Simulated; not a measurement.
input.yaml:

```yaml
crystal:
  lattice:
    - [4.6800095156, 0.0, 0.0]
    - [-2.3400047578, 4.0530071304, 0.0]
    - [0.0, 0.0, 5.9474523001]
  atoms:
    - { symbol: Th, position: [0.3333333333, 0.6666666667, 0.25] }
    - { symbol: Th, position: [0.6666666667, 0.3333333333, 0.75] }
    - { symbol: Rh, position: [0.0, 0.0, 0.0] }
    - { symbol: Rh, position: [0.0, 0.0, 0.5] }
    - { symbol: Rh, position: [0.3333333333, 0.6666666667, 0.75] }
    - { symbol: Rh, position: [0.6666666667, 0.3333333333, 0.25] }
basis:
  ecutwfc: 420
  ecutrho_ratio: 4
kpoints:
  mp_grid: { grid: [4, 4, 4] }
hamiltonian:
  xc: pbesol
scf:
  occupations: { method: gaussian, width: 0.05 }
output:
  forces: true
  stress: true
  eigenvalues: true
relax:
  f_tol: 0.04
  max_steps: 40
  cell: { stress_tol: 0.4, fix: [volume] }
```

Launched as:
```sh
dft run input.yaml --threads 4 --pin off --max-ram 8192MiB --backend cpu --events-out ev --progress --plain --runs-dir out
```

The start was a prototype's sites filled with these elements; the Crystallography Open Database holds the compound in this structure.

Question: What will the run give?

Answer: Energy lowered by 0.3 meV/atom, pressure -3.6 GPa, gap on the mesh zero (metallic) (PBEsol, scalar-relativistic).

What the program printed, in part:

```
Pseudopotentials: kind: paw
Pseudopotential: Th, paw, valence charge 12, recommended cutoff 420 eV (normal), Th.paw
Pseudopotential: Rh, paw, valence charge 17, recommended cutoff 420 eV (normal), Rh.paw
Crystal: 6 atoms, lattice volume = 112.812 Å³
Basis set: ecut = 420 eV, 2209 PW (Γ), exchange–correlation on 64×64×80 points (8 copies of the dense FFT grid, shifted against one another)
Bands: 56, of which v1, the nominal top of the filled ones, is band 46 counted from 1 (45 counted from 0)
Symmetry: 24 space group operations
Space group: P63/mmc (ITA 194), of the structure as read, at distance tolerance 4.8e-5 Å
k-points: 12 of 64
Initial density: superposition of atomic densities (neutral atoms: chi_scale 0, normalization atom), corrected by the library's trained network
Initial wavefunctions: pseudopotential atomic-orbital guess
Functional: x = pbesol(κ = 0.804, μ = 0.12346), c = pbesol(β = 0.046)
```

```
SCF iter   1: F=—  HF=-51471.837409 eV  |F-HF|=—  |Δ(HF+E_count)|=         —  Δρ=1.53e-2  dr2=2.81e-1
SCF iter   2: F=—  HF=-51471.799239 eV  |F-HF|=—  |Δ(HF+E_count)|=   3.82e-2  Δρ=5.58e-3  dr2=3.10e-2
SCF iter   3: F=—  HF=-51471.794322 eV  |F-HF|=—  |Δ(HF+E_count)|=   4.92e-3  Δρ=1.49e-3  dr2=2.64e-3
SCF iter   4: F=—  HF=-51471.793907 eV  |F-HF|=—  |Δ(HF+E_count)|=   4.15e-4  Δρ=3.81e-4  dr2=1.67e-4
SCF iter   5: F=—  HF=-51471.793886 eV  |F-HF|=—  |Δ(HF+E_count)|=   2.10e-5  Δρ=1.19e-4  dr2=1.74e-5
SCF iter   6: F=—  HF=-51471.793846 eV  |F-HF|=—  |Δ(HF+E_count)|=   4.00e-5  Δρ=2.92e-5  dr2=2.99e-7
SCF iter   7: F=-51471.793846 eV  HF=-51471.793846 eV  |F-HF|=2.04e-8  |Δ(HF+E_count)|=   5.51e-8  Δρ=5.33e-6  dr2=3.06e-8
SCF 1 converged in 7 iterations: F = -51471.793846 eV  dr2 = 3.06e-8
relax step   1: F+E_penalty+E_count = -51471.79384602 eV  Δ(F+E_penalty+E_count) = +0.000e0 eV  max|allowed force component| = 3.855e-16 eV/Å  Δτ_max = 0.0000 Å  P = -3.509 GPa  Ω = 112.812 Å³  fix = [volume]  reactions: volume -3.509 GPa  (7 SCF iters, dr2 threshold 1.00e-7 eV, accepted)
SCF iter   1: F=—  HF=-51471.795201 eV  |F-HF|=—  |Δ(HF+E_count)|=         —  Δρ=1.13e-3  dr2=1.02e-3
...
SCF 2 converged in 6 iterations: F = -51471.794847 eV  dr2 = 3.51e-9
SCF 3 converged in 6 iterations: F = -51471.795639 eV  dr2 = 6.52e-10
...
SCF iter   5: F=-51471.795647 eV  HF=-51471.795647 eV  |F-HF|=2.18e-11  |Δ(HF+E_count)|=  3.64e-11  Δρ=9.01e-8  dr2=7.98e-12
SCF iter   6: F=-51471.795647 eV  HF=-51471.795647 eV  |F-HF|=7.28e-12  |Δ(HF+E_count)|=  1.46e-11  Δρ=3.27e-8  dr2=1.18e-12
SCF iter   7: F=-51471.795647 eV  HF=-51471.795647 eV  |F-HF|=7.28e-12  |Δ(HF+E_count)|=  1.46e-11  Δρ=7.97e-9  dr2=8.39e-14
SCF 4 converged in 7 iterations: F = -51471.795647 eV  dr2 = 8.39e-14
```

```
SCF converged after 7 iterations
Free energy (F): -51471.795647 eV
E sigma→0 (E₀):  -51471.794427 eV
Entropy (-TS):   -0.002440 eV (-0.407 meV/atom)
Fermi energy:    19.517716 eV
--- Forces (eV/Å), atoms counted from 1 ---
  atom   1  Th     0.00000000     0.00000000     0.00000000
  atom   2  Th     0.00000000     0.00000000     0.00000000
  atom   3  Rh     0.00000000     0.00000000     0.00000000
  atom   4  Rh     0.00000000     0.00000000     0.00000000
  atom   5  Rh     0.00000000     0.00000000     0.00000000
  atom   6  Rh     0.00000000     0.00000000     0.00000000
--- Stress (GPa, compression-positive) ---
       -3.611527       0.000000       0.000000
        0.000000      -3.611527       0.000000
        0.000000       0.000000      -3.616056
  P = ⅓ Tr σ = -3.6130 GPa (-36.130 kbar)
--- Relaxed structure (3 steps of the walk, 3 accepted, 1 SCFs on fresh bases) ---
  F+E_penalty+E_count = -51471.79564674 eV   max|allowed force component| = 3.701e-16 eV/Å   (the final SCF, on the basis selected at the relaxed cell)
  cell:  # Å, volume = 112.8119 Å³
    - [4.69116, 0.0, 0.0]
    - [-2.34558, 4.06267, 0.0]
    - [0.0, 0.0, 5.91920]
  atoms:
    - { symbol: Th, position: [0.33333, 0.66667, 0.25000] }
    - { symbol: Th, position: [0.66667, 0.33333, 0.75000] }
    - { symbol: Rh, position: [0.00000, 0.00000, 0.0] }
    - { symbol: Rh, position: [0.00000, 0.00000, 0.50000] }
    - { symbol: Rh, position: [0.33333, 0.66667, 0.75000] }
    - { symbol: Rh, position: [0.66667, 0.33333, 0.25000] }
```

Run time: 6 s on 4 threads of Arm Neoverse V1, on a shared host, peak memory 0.51 GiB.

Total energies depend on the potentials used, so only differences within one code and one set of settings carry meaning.

For elements this heavy, spin–orbit coupling would shift levels and gaps; it isn't included here. The k-mesh is coarse, so small energy differences aren't converged.
